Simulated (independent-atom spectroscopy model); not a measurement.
Calculated: angle-resolved photoelectron peak ratio of a uniform film on a substrate, with effective attenuation lengths from TPP-2M inelastic mean free paths (nominal band gaps) corrected for elastic scattering by the single-scattering albedo, Dirac-Hartree-Slater cross sections, magic-angle geometry in the dipole approximation. Angles are from the surface normal. Film Cu (8.83 g/cm³) on Si (2.33 g/cm³), photon energy 1486.7 eV, peaks Cu 2p3/2 (film) and Si 2s (substrate).

Attenuation lengths: 0.747 nm for the film peak in the film, 1.56 nm for the substrate peak in the film and 2.75 nm in the substrate.

Question: The model is R = R∞·[1 − exp(−d/(L_f cos θ))]/exp(−d/(L_s cos θ)), with L_f and L_s the lengths of the film and substrate peaks in the film, and R∞ = 7.920 the ratio of the two bulk signals. How thick is the film?

```tsv
emission angle (°)	film/substrate ratio
0	3.81
10	3.87
20	4.06
30	4.41
40	5.00
45	5.42
50	5.98
55	6.73
```

Answer: d = 0.36 nm. At normal emission 1 − exp(−d/L_f) = 0.382 and exp(−d/L_s) = 0.794, which gives R ≈ 3.81.
